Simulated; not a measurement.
# Structures of TlPO₃: which is lowest?

Plane-wave DFT with scalar-relativistic PAW potentials, cutoff 420 eV, Γ-centred meshes chosen by cell and gap, Gaussian smearing with energies taken to zero width. Every cell was relaxed (cell and atoms) in a run of its own, within the symmetry of its start. Functional: PBE.

Relaxed structures (starts from databases or built by putting these elements on another compound's sites):
A. P4mm, 5 atoms in the computed cell, a = 3.278 Å, c = 6.268 Å; sites (symmetry × multiplicity) Tl 4mm × 1, P 4mm × 1, O 2mm. × 2 + 4mm × 1; start: built
B. Pm-3m, 5 atoms in the computed cell, a = 3.790 Å; sites (symmetry × multiplicity) Tl m-3m × 1, P m-3m × 1, O 4/mm.m × 3; start: built

**Question.** Rank them by energy. Could pressure change the order?

**Answer.**
| structure | group | E − E(lowest) (meV/atom) | V (Å³/atom) | gap on mesh (eV) |
| --- | --- | --- | --- | --- |
| A | P4mm | 0.0 | 13.47 | 0.00 |
| B | Pm-3m | 567 | 10.89 | 0.00 |

A is lowest, 567 meV/atom under B. B is denser by 2.58 Å³/atom, so pressure favours it: ΔE/ΔV, with ΔE in eV and 1 eV/Å³ = 160.2 GPa, gives about 35 GPa for equal enthalpy if both cells were rigid; at such pressures compression changes ΔV much, so this is a scale only. Other structures may lie lower than all of these, and vibrations aren't counted.

Spin-orbit coupling is left out, which matters for the bands of heavy elements. For Tl, Pb and Bi spin-orbit coupling shifts energies too.

Of two timed runs behind this (PBE cell relaxation; inputs of 5 atoms), the shorter took 13 s of wall time and the longer 2.2 min, on one thread of Arm Neoverse V1 or Arm Neoverse V2. Launch command: `dft run input.yaml --threads 1 --pin off --max-ram 2560MiB --backend cpu --events-out ev --progress --plain --runs-dir out`. The hosts were shared, so the times are rough. The program was a development build.
